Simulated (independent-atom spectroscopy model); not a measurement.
# ThMn₂Ni₃: calculated X-ray and electron spectroscopy data

Density 9.706 g/cm³ (from a DFT-relaxed cell); formula mass 518 g/mol; mass fractions Th 44.8 %, Mn 21.2 %, Ni 34.0 %.

**X-ray fluorescence.** Calculated with the Sherman equation for a thick sample under monochromatic light: primary fluorescence only, ideal detector. Only a fixed set of main lines is modelled (Kα, Kβ; from Sc Lℓ, Lη, Lα, Lβ1-4,6,15, Lγ1-3; from Gd Mα and Mβ, which are rough), and Siegbahn partners within 80 eV are merged at their weighted mean. Lines under 1 keV or 0.3 % are left out.

Conditions: 22.163 keV photons, incidence 90°, take-off 30° from the surface.

```csv
energy (keV),assignment,relative intensity,depth (μm)
2.996,"Th Mα1,2",3.3,0.74
3.147,Th Mβ,2.5,0.84
5.895,"Mn Kα1,2",5.3,1.4
6.490,"Mn Kβ1,3",0.89,1.8
7.472,"Ni Kα1,2",21.2,1.9
8.265,"Ni Kβ1,3",3.6,2.4
11.118,Th Lℓ,4.7,3.2
12.809,Th Lα2,10.9,4.3
12.968,Th Lα1,98.2,4.5
14.511,Th Lη,2.3,5.6
14.970,Th Lβ6,2.2,5.9
15.619,"Th Lβ2,15",32.3,6.4
15.641,Th Lβ4,7.7,6.4
16.202,Th Lβ1,100.0,6.8
16.426,Th Lβ3,5.5,5.0
18.980,Th Lγ1,21.7,6.7
19.304,Th Lγ2,2.2,6.9
19.505,Th Lγ3,2.3,7.0
```

The depth is the 1/e sampling depth of each line in this geometry.

**Electron-excited X-ray lines.** Calculated thin-foil intensities (RBEB ionisation, xraylib yields and rates) for an ideal detector. Only a fixed set of main lines is modelled (Kα, Kβ; from Sc Lℓ, Lη, Lα, Lβ1-4,6,15, Lγ1-3; from Gd Mα and Mβ, which are rough), and Siegbahn partners within 80 eV are merged at their weighted mean. Lines under 0.5 % are left out.

Conditions: 120 keV beam, spectrum up to 20 keV.

| energy (keV) | assignment | relative intensity |
| --- | --- | --- |
| 0.556 | Mn Lℓ | 6.4 |
| 0.568 | Mn Lη | 1.9 |
| 0.637 | Mn Lα1,2 | 47.8 |
| 0.648 | Mn Lβ1 | 14.8 |
| 0.720 | Mn Lβ3,4 | 2.9 |
| 0.743 | Ni Lℓ | 7.4 |
| 0.760 | Ni Lη | 1.9 |
| 0.851 | Ni Lα1,2 | 100.0 |
| 0.868 | Ni Lβ1 | 27.5 |
| 0.940 | Ni Lβ3,4 | 5.3 |
| 2.996 | Th Mα1,2 | 64.0 |
| 3.147 | Th Mβ | 37.3 |
| 5.895 | Mn Kα1,2 | 69.9 |
| 6.490 | Mn Kβ1,3 | 9.4 |
| 7.472 | Ni Kα1,2 | 97.6 |
| 8.265 | Ni Kβ1,3 | 13.2 |
| 11.118 | Th Lℓ | 1.6 |
| 12.809 | Th Lα2 | 2.8 |
| 12.968 | Th Lα1 | 24.2 |
| 15.619 | Th Lβ2,15 | 5.5 |
| 15.641 | Th Lβ4 | 1.1 |
| 16.202 | Th Lβ1 | 8.4 |
| 16.426 | Th Lβ3 | 1.0 |
| 18.980 | Th Lγ1 | 1.9 |
